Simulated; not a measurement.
# Ca2Nb2O6F: Quadrupolar parameters

The cell is a structure deposited in the COD whose atoms were relaxed with PBE, the cell held.

```
Ca Nb O F
1.0
     0.00000    5.22200    5.22200
     5.22200    0.00000    5.22200
     5.22200    5.22200    0.00000
Ca Nb O F
4 4 12 2
Direct
  0.62500 0.62500 0.62500
  0.12500 0.62500 0.62500
  0.62500 0.62500 0.12500
  0.62500 0.12500 0.62500
  0.12500 0.12500 0.12500
  0.62500 0.12500 0.12500
  0.12500 0.12500 0.62500
  0.12500 0.62500 0.12500
  0.79608 0.20392 0.20392
  0.45392 0.04608 0.45392
  0.20392 0.79608 0.79608
  0.04608 0.45392 0.04608
  0.20392 0.79608 0.20392
  0.45392 0.45392 0.04608
  0.79608 0.20392 0.79608
  0.04608 0.04608 0.45392
  0.45392 0.04608 0.04608
  0.20392 0.20392 0.79608
  0.04608 0.45392 0.45392
  0.79608 0.79608 0.20392
  0.50000 0.50000 0.50000
  0.75000 0.75000 0.75000
```

Sites (sets of like atoms) are named by element and the number of their first atom in this list.

Level of theory: DFT, r2SCAN, plane waves and PAW, scalar-relativistic, 500 eV cutoff, Γ-centred 6×6×6 k-points, Fermi–Dirac smearing 0.05 eV.

C_Q = eQV_zz/h, which is 24.18 MHz for Q = 1 b and V_zz = 10²¹ V/m²; η = (V_xx − V_yy)/V_zz. ν_Q = 3|C_Q|/[2I(2I − 1)].

⁴³Ca: I = 7/2, Q = -40.80 mb; Nb-93: I = 9/2, Q = -320.0 mb; ¹⁷O: I = 5/2, Q = -25.58 mb. Nuclear quadrupole moments: year-2017 set (Pyykkö).

```
site   atoms (order as listed)                                      first shell  C_Q (MHz)     η  ν_Q (MHz)
  Ca                1, 2, 3, 4                     2 F at 2.26 Å, 6 O at 2.57 Å      0.956  0.00      0.068
  Nb                5, 6, 7, 8                                    6 O at 2.02 Å      -68.8  0.00       2.87
   O  9, 10, 11, 12, 13, 14, …  2 Nb at 2.02 Å, angle 132°; also 2 Ca at 2.57 Å      0.450  0.91      0.068
```

An axis of threefold or higher order runs through Ca and Nb, so V_zz lies along it and η is zero.

F has no stable isotope with a ground-state quadrupole moment in the table, so these sites are left out.

The run finds no gap above 0.1 eV (a metal, or nearly one), so the gradients can move by 10 % or more with the k-mesh. Without spin–orbit coupling (the program notes it for Nb) the gradients can shift by some per cent, and by up to a factor of two, as the program warns. Semilocal functionals can leave a metal where correlation in the d or f shell opens a gap in the real compound, and that would change the values at and beside Nb.

Run time: the run behind this (22 atoms in its input) took 87 s of wall time on 2 threads of Intel Xeon at 2.5 GHz (Skylake/Cascade Lake), with a peak memory of 1.6 GiB. Launch command: `dft run input.yaml --threads 2 --pin off --max-ram 5120MiB --backend cpu --events-out ev --progress --plain --runs-dir out`. The host was shared, and the program was a development build.
